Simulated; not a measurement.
B4C in space group Cm (No. 8; Pearson symbol mS30) at seven volumes, plane-wave PAW PBEsol, shape and atoms relaxed at each. One row is withheld.

```csv
V (Å³/atom),P (GPa),gap on the k-mesh (eV)
6.523,26.92,2.75
6.738,16.73,2.78
6.953,7.81,2.80
7.168,0.00,2.82
7.383,-6.84,2.85
7.598,?,?
7.813,-18.04,2.88
```

Fit the shown pressures and predict the withheld one.

P = (3/2)B₀(x^(7/2) − x^(5/2))[1 + (3/4)(B′ − 4)(x − 1)] with x = (V₀/V)^(2/3). Least squares on the six rows gives V₀ = 7.168 Å³/atom, B₀ = 243 GPa, B′ = 3.44. At V = 7.598, x = 0.9619 and P = -12.80 GPa. The run itself gave -12.81 GPa.

Do the same for the gap.

A parabola in y = ln(V/V₀) gives E_g = 2.82 + (0.7)y + (-1)y² eV; at y = 0.0583 that is 2.86 eV. The run gave 2.87 eV.

The first step of the workflow began from a Materials Project structure, measured or hypothetical; the Crystallography Open Database copy checked does not list it. Whether it is the stable phase at ambient conditions was not checked. The PBEsol relaxation kept the symmetry of its start; phonons on a q-mesh show no instability.

Potentials: the later of the program's two PAW sets.
